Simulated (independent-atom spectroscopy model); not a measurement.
Dy₄CdPd: electron backscattering and penetration

Material: Dy₄CdPd, density 9.11 g/cm³ (from a DFT-relaxed cell). Monte Carlo simulation with 6000 electron tracks, free-atom Dirac elastic cross sections and the Joy-Luo stopping power; no straggling, secondaries or channelling.

Beam tilt 0° from the normal.

```
beam (keV)  backscatter coefficient  mean exit energy / beam energy  depth holding 99 % of tracks (nm)  median deposition depth (nm)  radius holding 90 % of exits (nm)
         2                     0.41                            0.72                                 40                            11                                 17
         5                     0.41                            0.74                                130                            38                                 62
        10                     0.42                            0.75                                370                           110                                180
```

Run: 0.44 s of CPU time on 1 thread of Intel(R) Xeon(R) Processor @ 2.60GHz (shared host), peak memory 0.87 GiB.
